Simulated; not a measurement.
# Point defect: Bi on an O site in Bi$_{2}$S$_{2}$O

Theory: DFT PBE, scalar-relativistic, plane waves, PAW. Run with 420 eV cutoff, 2×2×2 k-mesh, shifted by half a step, Gaussian smearing of 0.01 eV, collinear spin.

Host crystal, relaxed:

```yaml
crystal:
  lattice:
    - [3.98131, 0.00000, 0.00000]
    - [0.00000, 3.98131, 0.00000]
    - [0.00000, 0.00000, 14.22193]
  atoms:
    - { symbol: Bi, position: [0.00000, 0.50000, 0.86551] }
    - { symbol: Bi, position: [0.50000, 0.00000, 0.13449] }
    - { symbol: Bi, position: [0.50000, 0.00000, 0.58936] }
    - { symbol: Bi, position: [0.00000, 0.50000, 0.41064] }
    - { symbol: S, position: [0.50000, 0.00000, 0.89527] }
    - { symbol: S, position: [0.00000, 0.50000, 0.10473] }
    - { symbol: S, position: [0.00000, 0.50000, 0.68749] }
    - { symbol: S, position: [0.50000, 0.00000, 0.31251] }
    - { symbol: O, position: [0.00000, 0.00000, 0.50000] }
    - { symbol: O, position: [0.50000, 0.50000, 0.50000] }
```

Supercell of 40 atoms, rows in host cell vectors: 0 -2 0; 2 0 0; 0 0 1. Atoms relax at the host's cell, keeping the symmetry that the supercell leaves at the site. The cell is small, so energies carry finite-size errors of tenths of an eV. The host's Kohn–Sham gap is 0.95 eV.

Spin-orbit coupling is left out, which matters for the bands and energies of heavy elements.

Defect: Bi on an O site, charge 0.

The input:

```yaml
crystal:
  lattice:
    - [0.0, -7.962615605, 0.0]
    - [7.962615605, 0.0, 0.0]
    - [0.0, 0.0, 14.2219290486]
  atoms:
    - { symbol: Bi, position: [0.25, 0.0, 0.8655090123] }
    - { symbol: Bi, position: [0.75, 0.0, 0.8655090123] }
    - { symbol: Bi, position: [0.25, 0.5, 0.8655090123] }
    - { symbol: Bi, position: [0.75, 0.5, 0.8655090123] }
    - { symbol: Bi, position: [0.5, 0.25, 0.1344909877] }
    - { symbol: Bi, position: [1.0, 0.25, 0.1344909877] }
    - { symbol: Bi, position: [0.5, 0.75, 0.1344909877] }
    - { symbol: Bi, position: [1.0, 0.75, 0.1344909877] }
    - { symbol: Bi, position: [0.0, 0.25, 0.5893569878] }
    - { symbol: Bi, position: [0.5, 0.25, 0.5893569878], spin: 0.111 }
    - { symbol: Bi, position: [0.0, 0.75, 0.5893569878] }
    - { symbol: Bi, position: [0.5, 0.75, 0.5893569878], spin: 0.111 }
    - { symbol: Bi, position: [0.25, 0.5, 0.4106430122], spin: 0.111 }
    - { symbol: Bi, position: [0.75, 0.5, 0.4106430122], spin: 0.111 }
    - { symbol: Bi, position: [0.25, 0.0, 0.4106430122] }
    - { symbol: Bi, position: [0.75, 0.0, 0.4106430122] }
    - { symbol: S, position: [0.0, 0.25, 0.8952743858] }
    - { symbol: S, position: [0.5, 0.25, 0.8952743858] }
    - { symbol: S, position: [0.0, 0.75, 0.8952743858] }
    - { symbol: S, position: [0.5, 0.75, 0.8952743858] }
    - { symbol: S, position: [0.25, 0.0, 0.1047256142] }
    - { symbol: S, position: [0.75, 0.0, 0.1047256142] }
    - { symbol: S, position: [0.25, 0.5, 0.1047256142] }
    - { symbol: S, position: [0.75, 0.5, 0.1047256142] }
    - { symbol: S, position: [0.25, 0.5, 0.6874911307] }
    - { symbol: S, position: [0.75, 0.5, 0.6874911307] }
    - { symbol: S, position: [0.25, 0.0, 0.6874911307] }
    - { symbol: S, position: [0.75, 0.0, 0.6874911307] }
    - { symbol: S, position: [0.0, 0.25, 0.3125088693] }
    - { symbol: S, position: [0.5, 0.25, 0.3125088693] }
    - { symbol: S, position: [0.0, 0.75, 0.3125088693] }
    - { symbol: S, position: [0.5, 0.75, 0.3125088693] }
    - { symbol: Bi, position: [0.5, 0.5, 0.5], spin: 0.111 }
    - { symbol: O, position: [1.0, 0.5, 0.5] }
    - { symbol: O, position: [0.5, 0.0, 0.5] }
    - { symbol: O, position: [1.0, 0.0, 0.5] }
    - { symbol: O, position: [0.25, 0.25, 0.5], spin: 0.111 }
    - { symbol: O, position: [0.75, 0.25, 0.5], spin: 0.111 }
    - { symbol: O, position: [0.25, 0.75, 0.5], spin: 0.111 }
    - { symbol: O, position: [0.75, 0.75, 0.5], spin: 0.111 }
  host:
    lattice:
      - [3.9813078025, 0.0, 0.0]
      - [0.0, 3.9813078025, 0.0]
      - [0.0, 0.0, 14.2219290486]
    atoms:
      - { symbol: Bi, position: [0.0, 0.5, 0.8655090123] }
      - { symbol: Bi, position: [0.5, 0.0, 0.1344909877] }
      - { symbol: Bi, position: [0.5, 0.0, 0.5893569878] }
      - { symbol: Bi, position: [0.0, 0.5, 0.4106430122] }
      - { symbol: S, position: [0.5, 0.0, 0.8952743858] }
      - { symbol: S, position: [0.0, 0.5, 0.1047256142] }
      - { symbol: S, position: [0.0, 0.5, 0.6874911307] }
      - { symbol: S, position: [0.5, 0.0, 0.3125088693] }
      - { symbol: O, position: [0.0, 0.0, 0.5] }
      - { symbol: O, position: [0.5, 0.5, 0.5] }
basis:
  ecutwfc: 420
  xc_grid: 2
kpoints:
  mp_grid: { grid: [2, 2, 2], shift: [0.5, 0.5, 0.5] }
hamiltonian:
  xc: pbe
scf:
  occupations: { method: gaussian, width: 0.01 }
output:
  forces: true
  stress: false
  eigenvalues: true
  populations: true
  charged_corrections: { defect_position: [0.5, 0.5, 0.5] }
magnetization:
  spin_polarized: true
relax:
  adjacent_minimum: "off"
  f_tol: 0.025
  max_steps: 45
```

From the output:

```
Warning: RAYON_NUM_THREADS=4 ignored (pool sized by the plan → 4); use --threads N
Crystal: 40 atoms, lattice volume = 901.716 Å³
Basis set: ecut = 420 eV, 17607 PW (Γ), exchange–correlation on 108×108×192 points (8 copies of the dense FFT grid, shifted against one another)
Bands: 237, of which v1, the nominal top of the filled ones, is band 197 counted from 1 (196 counted from 0)
Symmetry: 8 space group operations
Space group: P-4m2 (ITA 115), of the structure as read, at distance tolerance 9.7e-5 Å
k-points: 1 of 8
relax step   1: F+E_penalty+E_count = -229138.66216011 eV  Δ(F+E_penalty+E_count) = +0.000e0 eV  max|allowed force component| = 9.833e0 eV/Å  Δτ_max = 0.0000 Å
relax step   2: F+E_penalty+E_count = -229145.00259696 eV  Δ(F+E_penalty+E_count) = -6.340e0 eV  max|allowed force component| = 3.918e0 eV/Å  Δτ_max = 0.1927 Å
relax step   3: F+E_penalty+E_count = -229147.54676751 eV  Δ(F+E_penalty+E_count) = -2.544e0 eV  max|allowed force component| = 1.032e0 eV/Å  Δτ_max = 0.1904 Å
relax step   4: F+E_penalty+E_count = -229148.35534138 eV  Δ(F+E_penalty+E_count) = -8.086e-1 eV  max|allowed force component| = 2.975e-1 eV/Å  Δτ_max = 0.1997 Å
relax step   5: F+E_penalty+E_count = -229148.54848677 eV  Δ(F+E_penalty+E_count) = -1.931e-1 eV  max|allowed force component| = 2.424e-1 eV/Å  Δτ_max = 0.2000 Å
relax step   6: F+E_penalty+E_count = -229148.59857288 eV  Δ(F+E_penalty+E_count) = -5.009e-2 eV  max|allowed force component| = 1.194e-1 eV/Å  Δτ_max = 0.0555 Å
relax step   7: F+E_penalty+E_count = -229148.60811416 eV  Δ(F+E_penalty+E_count) = -9.541e-3 eV  max|allowed force component| = 5.216e-2 eV/Å  Δτ_max = 0.0343 Å
relax step   8: F+E_penalty+E_count = -229148.60896749 eV  Δ(F+E_penalty+E_count) = -8.533e-4 eV  max|allowed force component| = 4.991e-2 eV/Å  Δτ_max = 0.0139 Å
relax step   9: F+E_penalty+E_count = -229148.61014910 eV  Δ(F+E_penalty+E_count) = -1.182e-3 eV  max|allowed force component| = 9.635e-3 eV/Å  Δτ_max = 0.0063 Å
SCF converged after 7 iterations
Free energy (F): -229148.610149 eV
E sigma→0 (E₀):  -229148.610149 eV
Fermi energy:    9.623952 eV
```

The relaxation gained 9.95 eV in 9 steps. The run took roughly 13 core-minutes.